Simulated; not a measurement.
## TiZn: input and output

input.yaml

```yaml
crystal:
  lattice:
    - [3.079373, 0.0, 0.0]
    - [0.0, 3.079373, 0.0]
    - [0.0, 0.0, 3.079373]
  atoms:
    - { symbol: Zn, position: [0.5, 0.5, 0.5] }
    - { symbol: Ti, position: [0.0, 0.0, 0.0] }
  symmetry: { tolerance: 0.0003 }
kpoints:
  mp_grid: { grid: [8, 8, 8], shift: [0, 0, 0] }
  band_path:
    path:
      - [0.0, 0.0, 0.0]
      - [0.0, 0.5, 0.0]
      - [0.5, 0.5, 0.0]
      - [0.0, 0.0, 0.0]
      - [0.5, 0.5, 0.5]
      - [0.0, 0.5, 0.0]
      - [0.5, 0.5, 0.5]
      - [0.5, 0.5, 0.0]
    npoints: 8
magnetization:
  spin_polarized: false
scf:
  occupations: { method: gaussian, width: 0.0318 }
  lower_state_search: "off"
  max_iter: 200
hamiltonian:
  pseudopotentials: { kind: paw }
  xc: r2scan
basis:
  ecutwfc: 500
  fft_grid_basis: typed
output:
  forces: true
  stress: true
  eigenvalues: true
  bader: true
  populations: true
  elf: true
  write_potential: true
  volumetric_format: npy
  dos:
    e_range: [-12, 8]
    de: 0.05
    projected: { site_lists: { Ti: [Ti], Zn: [Zn] } }
  write_density: true
checkpoint:
  read: saved_state
```

Launched with:

```sh
dft run input.yaml --threads 1 --pin off --max-ram 2560MiB --backend cpu --events-out ev --progress --plain --runs-dir out
```

The run starts from an earlier solution of this cell. 

Excerpt of what it printed:

```
Free energy (F): -5830.4958 eV
Harris-Foulkes:  -5830.4958 eV  (|F-HF|=2.06e-8)
Internal energy: -5830.4955 eV  (E = F + TS)
E sigma→0 (E₀):  -5830.4957 eV
Entropy (-TS):   -0.0003 eV (-0.169 meV/atom)
Fermi energy:    13.7469 eV
--- Per-component energies (eV) ---
  E_band       = -87.1963
  E_kinetic    = 405.2213
  E_local      = -2212.4641  (includes V_loc(G=0)·N_el)
  E_nonlocal   = 617.4220
  E_hartree    = 928.8634
  E_xc         = -219.7346
  E_vxc        = -190.8854  (∫ρ·V_xc dr)
  E_paw        = -2898.8269  (= ΣΔE_a)
  E_vpaw       = -576.8465  (= ΣTr[D̂ρ^β])
  E_aug_tail   = 0.0000  (compensation charges beyond the density's cutoff)
  E_vtau       = 12.6227  (kinetic-family band-sum trace: ∫τ·v_τ [+ j·A + Jᵃ·Aᵃ] dr)
  E_ewald      = -2450.5406
  E_core_change = -0.4361  (= ΣΔE_core)
  E_smearing   = -0.0003  (= −TS)
--- Stress (GPa, compression-positive) ---
        5.5120       0.0000       0.0000
        0.0000       5.5120       0.0000
        0.0000       0.0000       5.5120
  P = ⅓ Tr σ = 5.5120 GPa (55.120 kbar)
--- Bader charges: 2 sites ---
  site symbol  charge [e]  shift [e]
     0     Zn     -1.0854     0.0041
     1     Ti      1.0854     0.0041
```

Origin: a known structure type with other elements, at an estimated volume, so it need not be a known compound.

The run behind this (2 atoms in its input) needed 17 s of wall time on one thread (processor not recorded). The program was a development build.
